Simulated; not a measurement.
According to PBE (plane waves, PAW), HfS3 in the monoclinic phase (P2_1/m; Hf on 2e, S on 2e, S on 2e, S on 2e) relaxes to a = 5.154 Å, b = 3.619 Å, c = 9.896 Å, β = 95.4°. Its formation energy from the elements is -1.19 eV/atom, with no fitted shifts.

The Kohn–Sham gap is 1.12 eV (indirect).

The workflow started from a Materials Project entry (that database holds measured and hypothetical structures alike); the Crystallography Open Database copy checked does not list it. Whether it is the stable phase at ambient conditions was not checked. The cell was relaxed with PBE under the symmetry of its start; whether a distortion lowers the energy is not shown. The run is not spin-polarised. A crystal of weakly bound layers computed without a dispersion correction: the cell and the soft elastic constants depend strongly on that. The references are the lowest solids computed at this level, not always the standard phases. Scalar-relativistic: spin–orbit coupling is off unless named, which matters more the heavier the elements.

Potentials: the earlier of the program's two PAW sets.
